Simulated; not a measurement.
ZnO:
```cif
data_O4Zn4
_chemical_formula_sum 'O4 Zn4'
_space_group_name_H-M_alt 'Fm-3m'
_space_group_IT_number 225
_space_group_name_Hall '-F 4 2 3'
_cell_length_a 4.32983
_cell_length_b 4.32983
_cell_length_c 4.32983
_cell_angle_alpha 90.000
_cell_angle_beta 90.000
_cell_angle_gamma 90.000
loop_
_atom_site_label
_atom_site_type_symbol
_atom_site_symmetry_multiplicity
_atom_site_Wyckoff_symbol
_atom_site_fract_x
_atom_site_fract_y
_atom_site_fract_z
_atom_site_occupancy
O1 O 4 a 0.00000 0.00000 0.00000 1
Zn1 Zn 4 b 0.50000 0.50000 0.50000 1
```
(The calculation used a cell of 2 atoms; values per cell refer to that cell.)

Relaxed with PBE.

Q: Decompose the optical modes at the zone centre into irreducible representations, and say which are infrared and Raman allowed.

A: Point group m-3m: Γ_opt = T1u. Infrared: T1u. Raman: none.

Q: Assign frequencies (DFPT, the unnamed program at the PBE level (PAW); without the LO–TO term).

A: T1u 204 cm⁻¹.

This is a known high-pressure phase of the composition, computed here at zero pressure and temperature. The PBE relaxation kept the symmetry of its start; phonons on a q-mesh show no instability. The volume moved by 21 % from the start of the relaxation.

Potentials: the later of the program's two PAW sets.
